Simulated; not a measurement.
NaSe in space group P6_3/mmc (No. 194; Na on 2a, Na on 2c, Se on 4f) at seven volumes, LDA in a plane-wave PAW code, shape and atoms relaxed at each. One row is withheld.

```csv
V (Å³/atom),P (GPa),gap on the k-mesh (eV)
21.217,3.46,0.36
21.916,2.09,0.36
22.616,0.95,0.36
23.315,0.00,0.36
24.015,?,?
24.714,-1.47,0.36
25.414,-2.03,0.36
```

Question: Fit the shown pressures and predict the withheld one.

Answer: P = (3/2)B₀(x^(7/2) − x^(5/2))[1 + (3/4)(B′ − 4)(x − 1)] with x = (V₀/V)^(2/3). Least squares on the six rows gives V₀ = 23.313 Å³/atom, B₀ = 29.1 GPa, B′ = 4.94. At V = 24.015, x = 0.9804 and P = -0.80 GPa. The run itself gave -0.79 GPa.

The first step of the workflow began from a Materials Project structure, measured or hypothetical; the Crystallography Open Database copy checked does not list it. Its standing as an ambient phase is unchecked. The LDA relaxation kept the symmetry of its start; phonons on a q-mesh show no instability. Scalar-relativistic: spin–orbit coupling is off unless named, which matters more the heavier the elements.

Potentials: the later of the program's two PAW sets.
